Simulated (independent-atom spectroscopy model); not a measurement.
X-ray reflectivity of Pd / SiO₂

Simulated: specular X-ray reflectivity by Parratt recursion with Névot-Croce roughness and Henke factors; no beam divergence or background; θ is the grazing angle of incidence, not 2θ. Photon energy 17479.3 eV; layers from the top.

```
layer  density (g/cm³)  thickness (nm)  roughness of its top (nm)
   Pd            11.75            4.87                       0.86
 SiO₂              2.2       substrate                        0.1
```

```
θ (°)  log₁₀ R
  0.1    -0.03
 0.15    -0.20
  0.2    -0.43
 0.25    -0.75
  0.3    -1.16
 0.35    -1.68
  0.4    -2.39
 0.45    -3.43
  0.5    -3.31
 0.55    -3.02
  0.6    -2.99
 0.65    -3.11
  0.7    -3.32
 0.75    -3.57
  0.8    -3.81
 0.85    -3.95
  0.9    -4.02
 0.95    -4.06
    1    -4.13
 1.05    -4.22
  1.1    -4.31
 1.15    -4.41
  1.2    -4.50
 1.25    -4.57
  1.3    -4.65
 1.35    -4.72
  1.4    -4.78
 1.45    -4.85
  1.5    -4.92
 1.55    -4.98
  1.6    -5.04
 1.65    -5.10
  1.7    -5.16
 1.75    -5.22
  1.8    -5.28
 1.85    -5.33
  1.9    -5.39
 1.95    -5.44
    2    -5.49
 2.05    -5.55
  2.1    -5.60
 2.15    -5.65
  2.2    -5.69
 2.25    -5.74
  2.3    -5.79
 2.35    -5.84
  2.4    -5.88
 2.45    -5.93
  2.5    -5.98
 2.55    -6.02
```

The reflectivity stays below one half from 0.2° on. Away from its ends the grid shows 1 minimum deeper than 0.02 in log₁₀ R, and log₁₀ R is -6.0 at 2.55°.
